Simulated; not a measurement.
ThB in the rocksalt structure

Level of theory: DFT, PBEsol, scalar-relativistic, no spin polarisation; plane waves to 420 eV with PAW datasets, 10×10×10 k-mesh, Gaussian smearing of 0.05 eV; PAW files: the program's generated set soft_2.

```yaml
crystal:
  lattice:
    - [0.00000, 2.72014, 2.72014]
    - [2.72014, 0.00000, 2.72014]
    - [2.72014, 2.72014, 0.00000]
  atoms:
    - { symbol: Th, position: [0.50000, 0.50000, 0.50000] }
    - { symbol: B, position: [0.00000, 0.00000, 0.00000] }
```

This is a trial structure made by placing the elements on a prototype's sites, so it needn't be the stable form.

Cell and atoms are those of this level's equilibrium.

The cell has space group Fm-3m (read at 0.01 Å). In it the stress is 0.00, 0.00, 0.00, 0.00, 0.00, 0.00 GPa and the largest force component 0.000 eV/Å. Each change below starts from this cell, without further relaxation. Stress is in GPa, positive in compression, in the order xx, yy, zz, yz, xz, xy; energies are counted from the cell above and are free energies with the smearing's entropy, which match forces and stress in a metal.

Task: What happens when atom 2 (B) is moved by 0.02 Å along y?

Result: The energy changes by 0.2 meV per cell, and the force on it along the shift is -0.0208 eV/Å (−F/u = 1.04 eV/Å²). Stress: -0.01, 0.00, -0.01, 0.00, 0.00, 0.00.
```
atom  Fx (eV/Å)      Fy     Fz
 Th1      0.000   0.021  0.000
  B2      0.000  -0.021  0.000
```

Task: What stress follows from an engineering strain of -1 % in xx, atoms carried along?

Result: 0.62, 1.25, 1.25, 0.00, 0.00, 0.00 GPa; the energy changes by 0.7 meV per cell.
The stress across the strain changes more than along it (C12 over C11 with clamped atoms), which a stable cubic crystal can't show: the cell is unstable or the mesh too coarse.
The change of the stress over the strain gives a clamped-atom stiffness of about 62 GPa for this component, a secant value that lies under the elastic constant in tension and over it in compression, by several per cent for each per cent of strain.

No spin–orbit coupling, a notable omission for heavy elements. The cell is a metal with an odd number of electrons, and spin polarisation wasn't tried.

Timing: 3 timed runs behind this (PBEsol single point; inputs of 2 atoms) took 1 to 1.9 s of wall time each, on 4 threads (processor not recorded). Launch command: `dft run input.yaml --threads 4 --pin off --max-ram 4096MiB --backend cpu --events-out ev --progress --plain --runs-dir out`. The program was a development build.
